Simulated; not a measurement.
The cell whose phonons are given is a generated cell of Ge: the first start was made by placing the elements on the sites of a structure type, and the end was not matched to a known phase here, so it may be hypothetical. Known forms of Ge include space group No. 227.

Phonons of a relaxed structure of Ge by density-functional perturbation theory (low response-accuracy setting, no LO–TO term) at Γ and zone-boundary points with q components 0 or ½ of the primitive reciprocal vectors. Calculation: r2SCAN (plane waves to 500 eV, PAW, scalar-relativistic). Γ-centred k-mesh 20×20×20, Fermi–Dirac smearing 0.05 eV. The values are rounded to 5 cm⁻¹; in metals and narrow-gap cells they move by 10 % and more with mesh and smearing.

```yaml
crystal:
  lattice:
    - [-1.60223, 1.60223, 1.83063]
    - [1.60223, -1.60223, 1.83063]
    - [1.60223, 1.60223, -1.83063]
  atoms:
    - { symbol: Ge, position: [0.00000, 0.00000, 0.00000] }
```

Space group I4/mmm (No. 139), AFLOW prototype A_tI2_139_a (A6, as in In).

**Question.** Are there soft modes? Where, and how strong?

**Answer.** It is dynamically unstable: imaginary modes at N (½, 0, 0) (70i cm⁻¹), X (½, ½, 0) (55i cm⁻¹).

**Question.** Give the phonon wavenumbers.

**Answer.** 
```json
[
 {"q": "Γ", "wavenumbers (cm⁻¹; i marks imaginary)": "0 (×3)"},
 {"q": "N (½, 0, 0)", "wavenumbers (cm⁻¹; i marks imaginary)": "70i, 10i, 100"},
 {"q": "X (½, ½, 0)", "wavenumbers (cm⁻¹; i marks imaginary)": "55i, 55i (two distinct modes), 85"},
 {"q": "M (½, ½, ½)", "wavenumbers (cm⁻¹; i marks imaginary)": "5 (×2), 110"}
]
```

**Question.** The atoms are displaced along the most unstable mode at X (½, ½, 0) (largest move 0.15 Å) and cell and atoms are relaxed. What results?

**Answer.** The pattern moves Ge by 1.00 (largest amplitude of each element, relative to the largest of all) and lowers the symmetry to Cmcm (No. 63) in a cell of 2 atoms. On relaxation it does not go back: it reaches P4/mmm (No. 123) at a tolerance of 0.01 Å, Pm-3m (No. 221) at 0.1 Å, 0.21 eV/atom below the parent; volume +2.4 %. This is nearly simple cubic Ge: the small difference between a and c may come from the k-mesh (17×17×9 in the doubled cell), which does not sample the three axes alike.

Space group P4/mmm (No. 123); a = 2.676 Å, b = 2.676 Å, c = 2.688 Å, α = 90.00°, β = 90.00°, γ = 90.00°

```json
[
 {"atom": "Ge", "site": "1d", "symmetry": "4/mmm", "x": "0.5000", "y": "0.5000", "z": "0.5000"}
]
```
(The calculation used a cell of 2 atoms; values per cell refer to that cell.)

The calculation was run without spin polarisation.
